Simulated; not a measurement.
**ZrN (rock salt): scan of one atom of the cell**

Relaxed ZrN (rock salt):

```xyz
2
Lattice="0.0000 2.2931 2.2931 2.2931 0.0000 2.2931 2.2931 2.2931 0.0000" Properties=species:S:1:pos:R:3 pbc="T T T"
N      0.0000     0.0000     0.0000
Zr     2.2931     2.2931     2.2931
```

In each cell atom 1 (N, nearest neighbour Zr at 2.293 Å; its periodic images, 3.2 Å or more away, move with it) moves by s·(1.000, 0.000, 0.000) (along Cartesian x), the rest being held.

Level of theory: r2SCAN (plane waves to 500 eV, PAW, scalar-relativistic). k mesh 14×14×14 (Γ-centred), Fermi-Dirac smearing 0.05 eV. E stands for the smeared free energy. Compression counts positive. Left out: 4 of 11 points, with atoms too close for the PAW data. With partly filled bands, energies and forces of such displacements shift with the k mesh and the smearing. F∥ is the force on the atom along that direction. ZrN is run without spin polarisation. ZrN was relaxed with its symmetry unable to fall. The zero of ΔE is the undisplaced structure.

| s (Å) | ΔE (meV/cell) | F∥ (eV/Å) | P (GPa) |
|---|---|---|---|
| -0.414 | 998 | 5.316 | 21.5 |
| -0.276 | 415 | 3.207 | 9.2 |
| -0.138 | 101 | 1.474 | 2.3 |
| 0.000 | 0 | 0.000 | 0.0 |
| 0.138 | 101 | -1.474 | 2.3 |
| 0.276 | 415 | -3.207 | 9.2 |
| 0.414 | 998 | -5.316 | 21.5 |

Read from the data:

- Energy at s = 0.414 Å: 998 meV/cell
- Force along the line at s = -0.414 Å: 5.32 eV/Å
- Symmetry of the curve: even: the same for both signs
- Shape of the curve: a single well with its minimum at or next to zero displacement
- Force constant k = d²E/ds² at s = 0 (finite differences): 10.4 eV/Å²
- Harmonic estimate at the end of the scan: ½ks² = 888 meV/cell against the computed 998 meV/cell, so the well is stiffer than harmonic there
- Zone-centre optical wavenumber from k: 482 cm⁻¹

(For displaced atoms, the force is minus the slope of the energy, and its curvature is a force constant, which sets phonon frequencies.)
